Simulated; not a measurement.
HfO2 (fluorite), relaxed with LDA (plane waves, PAW): a = 5.0018 Å, b = 5.0018 Å, c = 5.0018 Å, α = 90.00°, β = 90.00°, γ = 90.00°.

gap (eV): 3.66
ΔH_f (eV/atom): -3.61
B₀ by P(V) fit (GPa): 282
K_Hill (GPa): 282
G_Hill (GPa): 123
ε∞: 5.40
ε0: 34.8
highest Γ mode, no LO–TO term (cm⁻¹): 596
electron conductivity mass (mₑ): 0.78
Θ_D (K): 506

Q: The same phase is relaxed and computed with r²SCAN in the same code. What are the cell and these values now?

A: a = 5.059 Å, b = 5.059 Å, c = 5.059 Å, α = 90.00°, β = 90.00°, γ = 90.00°.

- gap (eV) = 4.30
- ΔH_f (eV/atom) = -3.69
- B₀ by P(V) fit (GPa) = 271
- K_Hill (GPa) = 271
- G_Hill (GPa) = 123
- ε∞ = 4.91
- ε0 = 35.0
- highest Γ mode, no LO–TO term (cm⁻¹) = 593
- electron conductivity mass (mₑ) = 0.86
- Θ_D (K) = 508

Not the usual ambient phase: HfO2, fluorite. Unstable at this level: HfO2, fluorite with LDA; HfO2, fluorite with r²SCAN. All cells were relaxed under the symmetry of their starts (and spin orders); stability against distortions was not tested throughout. Named crystals with no word on spin ran without spin polarisation. Scalar-relativistic: spin–orbit coupling is off unless named, which matters more the heavier the elements.

Potentials: the earlier of the program's two PAW sets. The files were generated under PBE; for other functionals the program regenerates the frozen cores, and for LDA and PBEsol the local potential too.

The program is a plane-wave DFT code.

Formation energies count from the lowest solids of the elements computed at the same level, not from gases.
